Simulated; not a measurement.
Ba (bcc (W type)) was relaxed and computed twice (plane waves, PAW), once with LDA and once with PBEsol.

|  | run 1 | run 2 |
|---|---|---|
| cell | a = 4.8768 Å, b = 4.8768 Å, c = 4.8768 Å, α = 90.00°, β = 90.00°, γ = 90.00° | a = b = c = 4.7512 Å, α = β = γ = 90.00° |
| B₀ by P(V) fit (GPa) | 9.0 | 10.3 |
| K_Hill (GPa) | 9.2 | 10.2 |
| G_Hill (GPa) | 6.3 | 6.7 |
| Θ_D (K) | 108 | 110 |

**Question.** Which run used which functional?

**Answer.** Run 1 is PBEsol, run 2 is LDA.

Relaxed far from the usual cell of the phase: Ba, bcc (W type) with LDA. All cells were relaxed under the symmetry of their starts (and spin orders); stability against distortions was not tested throughout. Scalar-relativistic: spin–orbit coupling is off unless named, which matters more the heavier the elements.

Potentials: the later of the program's two PAW sets.

The program is a plane-wave DFT code.
